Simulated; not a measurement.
Crystals of one structure type (rock salt) and one family of elements, relaxed and computed with plane-wave PAW PBEsol.

```
crystal  V (Å³/atom)  B₀ by P(V) fit (GPa)
-------  -----------  --------------------
LuN            12.99                   184
YAs            23.74                  82.5
ScBi           26.20                  64.4
LaP            26.71                     ?
LaAs           28.52                  70.9
LuBi           28.84                  61.1
LaSb           33.58                  57.1
```

Task: Fit a straight line to ln B₀ against ln V and predict the withheld value.

Result: Least squares on the 6 shown rows: ln B₀ = -1.28 × ln V + (8.470), with a scatter of 7 %. For LaP this gives 71.2. The run itself gave 77.4, above the line by slightly more than the scatter.

Standing as an ambient phase not checked: LuN, rock salt; YAs, rock salt; ScBi, rock salt; LaP, rock salt; LaAs, rock salt; LuBi, rock salt; LaSb, rock salt. All cells were relaxed under the symmetry of their starts (and spin orders); stability against distortions was not tested throughout. Rows with no word on spin ran without spin polarisation. Spin–orbit coupling is left out wherever it is not named.

Potentials: the later of the program's two PAW sets.
